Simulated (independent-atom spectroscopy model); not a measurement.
# Electron backscattering and penetration of GdSi₂Rh₃

Material: GdSi₂Rh₃, density 9.028 g/cm³ (from a DFT-relaxed cell). Simulated by single-scattering Monte Carlo in a thick homogeneous target (6000 tracks per energy, so values carry statistical noise): Dirac partial-wave elastic cross sections of free atoms and continuous slowing down by the Joy-Luo formula, without straggling or secondary electrons. Tracks are followed down to 3 % of the beam energy or 100 eV, whichever is larger.

Beam tilt 60° from the normal.

| beam (keV) | backscatter coefficient | mean exit energy / beam energy | depth holding 99 % of tracks (nm) | median deposition depth (nm) | radius holding 90 % of exits (nm) |
| --- | --- | --- | --- | --- | --- |
| 2 | 0.53 | 0.73 | 29 | 6.3 | 18 |
| 5 | 0.54 | 0.78 | 110 | 26 | 62 |
| 25 | 0.58 | 0.81 | 1400 | 350 | 770 |

Run: 0.90 s of CPU time on 1 thread of Intel(R) Xeon(R) Processor @ 2.60GHz (shared host), peak memory 0.87 GiB.
